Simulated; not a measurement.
MgSe:
```
CELL_PARAMETERS angstrom
      0.00000     2.96855     2.96855
      2.96855     0.00000     2.96855
      2.96855     2.96855     0.00000
ATOMIC_POSITIONS crystal
  Se 0.75000 0.75000 0.75000
  Mg 0.00000 0.00000 0.00000
```

x, y and z are the axes in which the lattice vectors are written.

Task: Give the high-frequency dielectric tensor and the Born effective charge tensors of the independent atoms from DFPT, plane-wave PAW PBEsol.

Result: 
ε∞:
```
4.76  0.00  0.00
0.00  4.76  0.00
0.00  0.00  4.76
```
Z* of atom 1 (Se), rows: field, columns: displacement, in e:
```
-1.89   0.00   0.00
 0.00  -1.89   0.00
 0.00   0.00  -1.89
```
Z* of atom 2 (Mg), rows: field, columns: displacement, in e:
```
1.89  0.00  0.00
0.00  1.89  0.00
0.00  0.00  1.89
```

Space group F-43m (zinc blende). The cell is a constructed one: a structure type filled with these elements; the Crystallography Open Database copy checked does not list it. COD files the formula under space group No. 225. Whether it is the stable phase at ambient conditions was not checked. The cell was relaxed with PBEsol under the symmetry of its start; its stability against distortions is not shown here. Spin–orbit coupling is left out wherever it is not named.

Potentials: the later of the program's two PAW sets.
